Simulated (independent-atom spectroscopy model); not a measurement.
## X-ray fluorescence of FeP

Material: FeP, density 6.187 g/cm³ (from a cell in the Crystallography Open Database). Simulated primary fluorescence of a thick homogeneous sample (Sherman equation, xraylib cascade cross sections); no secondary enhancement or detector response. Only a fixed set of main lines is modelled (Kα, Kβ; from Sc Lℓ, Lη, Lα, Lβ1-4,6,15, Lγ1-3; from Gd Mα and Mβ, which are rough), and Siegbahn partners within 80 eV are merged at their weighted mean. Lines under 1 keV or 0.3 % are left out.

Input settings:

```yaml
task: "xrf"
elements: ["Fe", "P"]
counts: [1, 1]
density: 6.187   # g/cm^3
photon_energy: 17.479   # keV
incidence_angle: 60   # deg
take_off_angle: 40   # deg
```

Conditions: 17.479 keV photons, incidence 60°, take-off 40° from the surface.

```tsv
energy (keV)	assignment	relative intensity	depth (μm)
6.400	Fe Kα1,2	100.0	8.9
7.058	Fe Kβ1,3	16.8	11
```

The depth is the 1/e sampling depth of each line in this geometry.

No peak is listed for P: its lines are not excited, lie outside the range or fall under the cut.
